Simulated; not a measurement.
Molecular dynamics on a 1×1×1 supercell (4 atoms) of HgF (I4/mmm), relaxed with r2SCAN+rVV10. Forces come from r2SCAN in a PAW code: a Langevin thermostat at fixed volume, 800 K, steps of 1.5 fs. Classical nuclei, no spin polarisation; a few dozen steps show the first response, not equilibrium.

```yaml
crystal:
  lattice:
    - [-1.7963348601, 1.7963348601, 5.5073681076]
    - [1.7963348601, -1.7963348601, 5.5073681076]
    - [1.7963348601, 1.7963348601, -5.5073681076]
  atoms:
    - { symbol: Hg, position: [0.1148333716, 0.1148333716, 0.0] }
    - { symbol: Hg, position: [0.8851666284, 0.8851666284, 0.0] }
    - { symbol: F, position: [0.3105602988, 0.3105602988, 0.0] }
    - { symbol: F, position: [0.6894397012, 0.6894397012, 0.0] }
kpoints:
  mp_grid: { grid: [6, 6, 6] }
hamiltonian:
  xc: r2scan
scf:
  occupations: { method: fermi_dirac, width: 0.069 }
md:
  ensemble: nvt_langevin
  temperature: 800
  timestep: 1.5
  n_steps: 30
  initial_velocities: maxwell_boltzmann
  seed: 1477
```

Command: `dft run input.yaml --threads 4 --pin off --max-ram 3686MiB --backend cpu --events-out ev --progress --plain --runs-dir out`. It took 5 min on 4 threads of Arm Neoverse V2 (shared host), load about 0.6 per core; peak host memory 0.75 GiB.

| step | t (fs) | T (K) | free energy F from step 0 (meV/atom) | kinetic energy (meV/atom) | largest force (eV/Å) |
| --- | --- | --- | --- | --- | --- |
| 0 | 0 | 600 | 0.0 | 77.6 | 0.02 |
| 1 | 1.5 | 526 | 0.1 | 68.0 | 0.05 |
| 2 | 3 | 578 | 0.4 | 74.7 | 0.10 |
| 3 | 4.5 | 576 | 1.0 | 74.5 | 0.15 |
| 4 | 6 | 587 | 1.6 | 75.9 | 0.19 |
| 5 | 7.5 | 681 | 2.5 | 88.0 | 0.23 |
| 6 | 9 | 536 | 3.6 | 69.3 | 0.28 |
| 7 | 10.5 | 577 | 5.0 | 74.6 | 0.34 |
| 8 | 12 | 529 | 6.5 | 68.4 | 0.38 |
| 9 | 13.5 | 566 | 8.1 | 73.1 | 0.42 |
| 10 | 15 | 475 | 9.9 | 61.4 | 0.46 |
| 11 | 16.5 | 459 | 11.7 | 59.4 | 0.48 |
| 12 | 18 | 566 | 13.7 | 73.2 | 0.51 |
| 13 | 19.5 | 535 | 15.8 | 69.2 | 0.53 |
| 14 | 21 | 448 | 18.0 | 57.9 | 0.59 |
| 15 | 22.5 | 490 | 20.2 | 63.3 | 0.68 |
| 16 | 24 | 538 | 22.8 | 69.6 | 0.76 |
| 17 | 25.5 | 561 | 25.6 | 72.5 | 0.82 |
| 18 | 27 | 614 | 28.9 | 79.3 | 0.90 |
| 19 | 28.5 | 557 | 32.7 | 72.0 | 0.97 |
| 20 | 30 | 512 | 36.4 | 66.2 | 1.03 |
| 21 | 31.5 | 452 | 39.5 | 58.4 | 1.09 |
| 22 | 33 | 427 | 42.3 | 55.2 | 1.15 |
| 23 | 34.5 | 402 | 45.2 | 52.0 | 1.21 |
| 24 | 36 | 397 | 48.0 | 51.3 | 1.26 |
| 25 | 37.5 | 366 | 50.5 | 47.3 | 1.32 |
| 26 | 39 | 329 | 52.6 | 42.5 | 1.40 |
| 27 | 40.5 | 431 | 54.3 | 55.7 | 1.50 |
| 28 | 42 | 453 | 56.4 | 58.5 | 1.62 |
| 29 | 43.5 | 414 | 58.6 | 53.6 | 1.73 |
| 30 | 45 | 391 | 60.9 | 50.6 | 1.83 |

The temperature starts at 600 K, is lowest at step 26 (329 K, 39 fs) and ends at 391 K. The thermostat hasn't had time to restore it. The atoms start on their lattice sites with kinetic energy alone, so much of it first passes into potential energy. The first value is 3/4 of the setting, since velocities are drawn without the motion of the centre of mass and T is counted over all atoms. 

Positions (Å) and forces (eV/Å) at step 30:
```
Hg   0.034   0.065   1.338    -0.387  -0.198  -1.780
Hg   0.073  -0.085   9.742    -0.530   0.334   1.025
F   -0.300   0.061   3.424     0.379  -0.308   0.272
F   -0.309  -0.011   7.539     0.538   0.171   0.483
```
